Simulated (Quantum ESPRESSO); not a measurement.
Field gradients of RbAlH$_{4}$ from a PBE PAW density (pw.x of a modified build of Quantum ESPRESSO, JTH datasets) with the all-electron reconstruction of Petrilli and co-workers. The input of pw.x:

```
&CONTROL
  calculation = 'scf'
  prefix = 'x'
  pseudo_dir = './pseudo'
  outdir = './out'
  tprnfor = .true.
/
&SYSTEM
  ibrav = 0
  nat = 12
  ntyp = 3
  ecutwfc = 60
  ecutrho = 240
  occupations = 'fixed'
  nbnd = 20
/
&ELECTRONS
  conv_thr = 1e-11
/
ATOMIC_SPECIES
Rb 85.468 Rb.GGA_PBE-JTH.UPF
Al 26.982 Al.GGA_PBE-JTH.UPF
H 1.008 H.GGA_PBE-JTH.UPF
CELL_PARAMETERS angstrom
    1.906510000000    -7.499475000000     0.000000000000
    1.906510000000     7.499475000000     0.000000000000
    0.000000000000     0.000000000000     6.510420000000
ATOMIC_POSITIONS crystal
Rb     0.620440000000     0.379560000000     0.166410000000
Rb     0.379560000000     0.620440000000     0.666410000000
Al     0.884220000000     0.115780000000     0.144430000000
Al     0.115780000000     0.884220000000     0.644430000000
H      0.808440000000     0.191560000000     0.964970000000
H      0.191560000000     0.808440000000     0.464970000000
H      0.390610000000     0.609390000000     0.153020000000
H      0.609390000000     0.390610000000     0.653020000000
H      0.014820000000     0.985180000000     0.546250000000
H      0.985180000000     0.014820000000     0.046250000000
H      0.847690000000     0.152310000000     0.379320000000
H      0.152310000000     0.847690000000     0.879320000000
K_POINTS automatic
6 6 4 0 0 0
```
The geometry is a computed Materials Project entry, not a measured one. It is RbAlH4 in Cmc2₁; whether this form has been observed was not checked. Stability against distortions was not tested.

Vzz is the sum of three terms, each taken along its main axis: the smooth valence density, the ions (nucleus and frozen core) with the augmentation charges of all other spheres, and the all-electron minus smooth density in the atom's own sphere. The split hangs on the datasets.  Cores are frozen. Against all-electron runs on small test molecules, this scheme's |Vzz| missed by −7 % on Al, −3 to +1 % on H. Rb had no test against all-electron runs.

```tsv
site	smooth valence density	ions and other spheres	own sphere	Vzz (a.u.)
Rb (atoms 1, 2)	0.002	-0.011	[?]	[?]
Al (atoms 3, 4)	0.077	-0.040	[?]	[?]
H1 (atoms 5, 6)	-0.027	0.115	[?]	[?]
H2 (atoms 7, 8)	-0.115	0.191	[?]	[?]
H3 (atoms 9, 10)	-0.085	0.172	[?]	[?]
H4 (atoms 11, 12)	-0.110	0.207	[?]	[?]
```

**Question.** Some entries are withheld; supply them.

**Answer.** 
- Rb (atoms 1, 2), own sphere: -0.251
- Rb (atoms 1, 2), Vzz (a.u.): -0.260
- Al (atoms 3, 4), own sphere: 0.367
- Al (atoms 3, 4), Vzz (a.u.): 0.404
- H1 (atoms 5, 6), own sphere: 0.000
- H1 (atoms 5, 6), Vzz (a.u.): 0.088
- H2 (atoms 7, 8), own sphere: 0.000
- H2 (atoms 7, 8), Vzz (a.u.): 0.075
- H3 (atoms 9, 10), own sphere: 0.000
- H3 (atoms 9, 10), Vzz (a.u.): 0.087
- H4 (atoms 11, 12), own sphere: 0.000
- H4 (atoms 11, 12), Vzz (a.u.): 0.097
